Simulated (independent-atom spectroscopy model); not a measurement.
Model calculation of the refractive index n = 1 − δ + i β from Henke atomic scattering factors, independent atoms; the tables cover 30 eV to 30 keV.

The intended calculation: GdCo₁₀Mo₂, density 9.199 g/cm³, photon energy 12398.4 eV.

Problem. This was typed. What does the program do?

```yaml
formula: GdCo10Mo2
density: 9.199   # g/cm3
photon_energy: 12.3984   # eV
```

Solution. It refuses the input: photon energy outside the tables. The energy was typed in keV where eV is read. The sound input gives δ = 1.108e-05 and β = 7.386e-07.
